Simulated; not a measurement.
Mo2CTe2:
```xyz
5
Lattice="3.2711 0.0000 0.0000 -1.6355 2.8328 0.0000 0.0000 0.0000 39.0000" Properties=species:S:1:pos:R:3 pbc="T T F"
Te     0.0000     0.0000    16.3073
Mo     1.6355     0.9443    18.3598
C      0.0000     0.0000    19.5000
Mo     0.0000     1.8885    20.6402
Te     0.0000     0.0000    22.6927
```
Free-standing layer in the xy plane with vacuum along z and no interaction between images.

Relaxed with PBE.

All from PBE (plane waves, PAW), unless another level is named. Give the electronic character.

metallic.

Give the gap with spin–orbit coupling.

none.

And the work function?

3.89 eV.

Space group P-3m1 (M2XT2 MXene (hcp sites)-type). The layer was typed in or built on a layer type; whether it exists free-standing was not checked. The PBE relaxation kept the symmetry of its start; whether a distortion lowers the energy is not shown. The run is not spin-polarised. Spin–orbit coupling is left out wherever it is not named.

Potentials: the later of the program's two PAW sets.
